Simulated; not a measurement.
Polymorphs of NbIr, each relaxed with plane-wave PAW PBEsol:

A: Pmma
a = 4.5581 Å, b = 2.8181 Å, c = 4.8716 Å, α = 90.00°, β = 90.00°, γ = 90.00°

```
atom  site  symmetry       x       y       z
----  ----  --------  ------  ------  ------
Ir      2e       mm2  0.7500  0.0000  0.1864
Nb      2f       mm2  0.2500  0.5000  0.3079
```

B: rock salt (Fm-3m)
a = b = c = 5.2135 Å, α = β = γ = 90.00°

```json
[
 {"atom": "Ir", "site": "4a", "symmetry": "m-3m", "x": "0.0000", "y": "0.0000", "z": "0.0000"},
 {"atom": "Nb", "site": "4b", "symmetry": "m-3m", "x": "0.5000", "y": "0.5000", "z": "0.5000"}
]
```

Order them by energy per atom at 0 K (lowest first) at the level PBEsol.

A (+0 meV/atom), B (+642 meV/atom)

Typed or built starts, not in the databases checked: B. Standing as an ambient phase not checked: A. Unstable at this level: B. All cells were relaxed under the symmetry of their starts (and spin orders); stability against distortions was not tested throughout. Rows with no word on spin ran without spin polarisation. Scalar-relativistic: spin–orbit coupling is off unless named, which matters more the heavier the elements.

Energies hold the estimated change up to a 700 eV cutoff; steps of a few meV lie near the error of the meshes.

Potentials: the earlier of the program's two PAW sets. The files were generated under PBE; for other functionals the program regenerates the frozen cores, and for LDA and PBEsol the local potential too.
